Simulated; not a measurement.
Relativistic treatment of HgPt

```
CELL_PARAMETERS angstrom
3.02366 0.00000 0.00000
0.00000 3.02366 0.00000
0.00000 0.00000 3.98766
ATOMIC_POSITIONS crystal
Hg 0.00000 0.00000 0.00000
Pt 0.50000 0.50000 0.50000
```

Atom numbers follow the list: Hg1, Pt2.

Conventional cell: a = 3.024 Å, b = 3.024 Å, c = 3.988 Å, α = 90.00°, β = 90.00°, γ = 90.00°. Hg (atom 1) is surrounded by 8 Pt at 2.92 Å and 4 Hg at 3.02 Å. Around Pt (atom 2) lie 8 Hg at 2.92 Å and 4 Pt at 3.02 Å.

The cell is the one relaxed in the Materials Project (mp-623), not relaxed further here; entries there can be hypothetical.

One fixed cell is solved with PBE by LAPW (all electrons) under different relativistic treatments. Pressure is positive in compression.

Sampling and basis: a Γ-centred 12×12×9 k mesh, Fermi–Dirac smearing of 0.05 eV, basis error target 1 meV/atom, no spin polarisation.

(1) One of the runs gave P (GPa) = -2.24, lowest level at Γ above −25 eV, from the valence-band top or, without a gap, the Fermi level (eV) = -9.87. Which setting was it?
A. scalar-relativistic
B. non-relativistic
C. with spin–orbit coupling

## Answers

(1) C. The full set:
```csv
setting,P (GPa),"lowest level at Γ above −25 eV, from the valence-band top or, without a gap, the Fermi level (eV)"
scalar-relativistic,-1.35,-9.83
non-relativistic,19.27,-10.28
with spin–orbit coupling,-2.24,-9.87
```

Time and hardware: 3 timed runs behind this (inputs of 2 atoms) took 43 s to 32 min of wall time each, on one thread of Arm Neoverse N1 or Intel Xeon 6975P-C (Granite Rapids). Launch command: `dft run input.yaml --threads 1 --pin off --max-ram 2048MiB --backend cpu --events-out ev --progress --plain --runs-dir out`. The hosts were shared, and the program was a development build.
